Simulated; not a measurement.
# Bi2S3: Quadrupolar parameters

The cell is a Materials Project structure (computed, not necessarily an observed phase) whose atoms were relaxed with PBE, the cell held.

```
CELL_PARAMETERS angstrom
11.59359 0.00000 0.00000
0.00000 3.99779 0.00000
0.00000 0.00000 11.16062
ATOMIC_POSITIONS crystal
Bi 0.01738 0.25000 0.32598
Bi 0.98262 0.75000 0.67402
Bi 0.48262 0.75000 0.82598
Bi 0.51738 0.25000 0.17402
Bi 0.15809 0.75000 0.03214
Bi 0.84191 0.25000 0.96786
Bi 0.34191 0.25000 0.53214
Bi 0.65809 0.75000 0.46786
S 0.45193 0.75000 0.37028
S 0.54807 0.25000 0.62972
S 0.04807 0.25000 0.87028
S 0.95193 0.75000 0.12972
S 0.12275 0.75000 0.44535
S 0.87725 0.25000 0.55465
S 0.37725 0.25000 0.94535
S 0.62275 0.75000 0.05465
S 0.71330 0.25000 0.30824
S 0.28670 0.75000 0.69176
S 0.78670 0.75000 0.80824
S 0.21330 0.25000 0.19176
```

Atom numbers follow the list; atoms alike are taken as one site, whose name carries the number of the first.

Method: Kohn–Sham DFT, PBE, plane waves and PAW, scalar-relativistic, 420 eV cutoff, Γ-centred 3×7×3 k-points, Fermi–Dirac smearing 0.01 eV.

V_zz is the principal component of the electric field gradient with the largest magnitude, η = (V_xx − V_yy)/V_zz and C_Q = eQV_zz/h. Directions are in the Cartesian axes of the cell vectors above, for the atom listed; none is given where the gradient is under 0.02 or η is above 0.95.

(1) Give the quadrupolar parameters of the distinct sites.

Answers

(1) 

```tsv
site	first atom	first shell	V_zz (10²¹ V/m²)	η	direction of V_zz (x, y, z)
Bi1	1	6 S at 2.69–3.06 Å	-9.49	0.80	1.00 0.00 0.00
Bi5	5	5 S at 2.63–2.98 Å; also 2 S at 3.37 Å	-19.75	0.12	-0.69 0.00 0.72
S9	9	5 Bi at 2.63–3.06 Å	4.61	0.90	0.95 0.00 0.31
S13	13	5 Bi at 2.69–3.37 Å	-8.96	0.21	0.77 0.00 -0.63
S17	17	3 Bi at 2.72–2.75 Å	-2.91	0.34	0.91 0.00 -0.42
```

At S17 V_zz stands upright on the plane through its three neighbours (within 3°).

Spin–orbit coupling is left out, which by the program's warning shifts gradients at and beside heavy atoms such as Bi by some per cent, and by up to a factor of two.

The relaxation (5 steps) took 85 s of wall time (5.5 min of CPU time) and 1.9 GiB at its peak, on 4 threads of Arm Neoverse V1 (aarch64; 8 cores open to the job, memory cap 8.0 GiB, no GPU), a shared host with a load of 0.7 a core.
